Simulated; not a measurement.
Q: Each is relaxed and computed with DFT-PBEsol with PAW potentials. Which is the only one with a gap?
A. Cr2C, P-3m1 (Cr on 2d, C on 1b)
B. CrCuO2, C2/m (Cu on 2a, Cr on 2d, O on 4i)
C. CrC, rock salt
D. CrGe, rock salt

A: B, CrCuO2, C2/m (Cu on 2a, Cr on 2d, O on 4i). CrCuO2: gap 1.16 eV (indirect); CrC: metal; CrGe: metal; Cr2C: metal. Spin orders computed, not proven ground states: CrCuO2, C2/m (Cu on 2a, Cr on 2d, O on 4i) antiferromagnetic; CrC, rock salt ferromagnetic; CrGe, rock salt ferromagnetic. Constructed cells (a structure type filled with these elements, in neither database checked): CrGe, rock salt. Standing as an ambient phase not checked: CrC, rock salt; Cr2C, P-3m1 (Cr on 2d, C on 1b). Unstable at this level: CrGe, rock salt. All cells were relaxed under the symmetry of their starts (and spin orders); stability against distortions was not tested throughout. Rows with no word on spin ran without spin polarisation. No Hubbard U is applied. Scalar-relativistic: spin–orbit coupling is off unless named, which matters more the heavier the elements.

Potentials: the later of the program's two PAW sets.
